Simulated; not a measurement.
According to the unnamed program at the PBEsol level (PAW), MgSe in the wurtzite structure (P6_3mc) relaxes to a = 4.220 Å, c = 6.783 Å. Mg has 4 nearest neighbours from 2.57 Å (tetrahedral); Se has 4 nearest neighbours from 2.57 Å (tetrahedral). Against the elements it lies at -1.22 eV/atom, with no fitted shifts.

It is gapped at this level: 2.52 eV (direct). The valence maximum lies at Γ and the conduction minimum at Γ. HSE06 on the same cell gives 3.64 eV. Gap from PBEsol with spin–orbit coupling: 2.42 eV. The electron mass is 0.18, 0.19, 0.19 mₑ (principal values). The hole mass is 0.18, 3.0, 3.0 mₑ (principal values).

The bulk modulus is 47.4 GPa.

The first step of the workflow began from a Materials Project structure, measured or hypothetical; the Crystallography Open Database copy checked does not list it. COD files the formula under space group No. 225, so this cell is another polymorph or a model. Whether it is the stable phase at ambient conditions was not checked. The cell was relaxed with PBEsol under the symmetry of its start; its stability against distortions is not shown here. The references are the lowest solids computed at this level, not always the standard phases. Scalar-relativistic: spin–orbit coupling is off unless named, which matters more the heavier the elements.

Potentials: the later of the program's two PAW sets.
